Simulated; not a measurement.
# C: from a starting cell to a relaxed one

The start is a generated cell, C placed in the lonsdaleite structure type. Cell shape, volume and atoms are optimised at zero target pressure with PBE (plane waves to 420 eV, PAW, scalar-relativistic). First-step values are on the input's coarse k-mesh.

Input (later rounds restart from its end on a renewed k-mesh):
Input:
```yaml
crystal:
  lattice:
    - [2.5080001, 0, 0]
    - [-1.2540001, 2.1719918, 0]
    - [0, 0, 4.183]
  atoms:
    - { symbol: C, position: [0.33333333, 0.66666667, 0.05995] }
    - { symbol: C, position: [0.66666667, 0.33333333, 0.55995] }
    - { symbol: C, position: [0.66666667, 0.33333333, 0.94005] }
    - { symbol: C, position: [0.33333333, 0.66666667, 0.44005] }
basis: { ecutwfc: 420, ecutrho_ratio: 4, xc_grid: 2, fft_grid_basis: typed }
kpoints: { mp_grid: { grid: [10, 10, 6] } }
hamiltonian:
  xc: pbe
  dispersion: none
  pseudopotentials: { paw: { folder: ./paw }, kind: paw }
scf: { occupations: { method: fermi_dirac, width: 0.05 } }
relax: { f_tol: 0.01, max_steps: 100, cell: { stress_tol: 0.02 } }
output: { forces: true, stress: true }
```

Problem. Which atoms feel the largest initial force, and how large is it?

Solution. 0.79 eV/Å, on C1, C2, C3, C4 (atoms numbered as listed).

Problem. How much energy is released per atom?

Solution. 0.005 eV/atom.

Problem. How do the shortest distances between atoms change?

Solution. The closest pairs of elements (up to four, under 3.6 Å), start → end: C–C 1.53 → 1.54 Å.

Problem. Is the relaxed structure metallic? Give its gap.

Solution. 3.36 eV, indirect (valence top at Γ, conduction bottom at K) (no spin-orbit coupling).

Problem. What does it relax into? Give the structure.

Solution. 
```cif
data_C4
_chemical_formula_sum 'C4'
_space_group_name_H-M_alt 'P63/mmc'
_space_group_IT_number 194
_space_group_name_Hall '-P 6c 2c'
_cell_length_a 2.51158
_cell_length_b 2.51158
_cell_length_c 4.18031
_cell_angle_alpha 90.000
_cell_angle_beta 90.000
_cell_angle_gamma 120.000
loop_
_atom_site_label
_atom_site_type_symbol
_atom_site_symmetry_multiplicity
_atom_site_Wyckoff_symbol
_atom_site_fract_x
_atom_site_fract_y
_atom_site_fract_z
_atom_site_occupancy
C1 C 4 f 0.33333 0.66667 0.06273 1
```

The space group stays P6₃/mmc (No. 194) (the run could not lower it); the end is AFLOW prototype A_hP4_194_f (as in C), with 4 atoms in the primitive cell. Final values are on a 15×15×8 k-mesh of the relaxed cell. No spin polarisation in the result.

The run could not lose the symmetry of its start; a randomly shaken copy of 8 atoms returns to this structure.
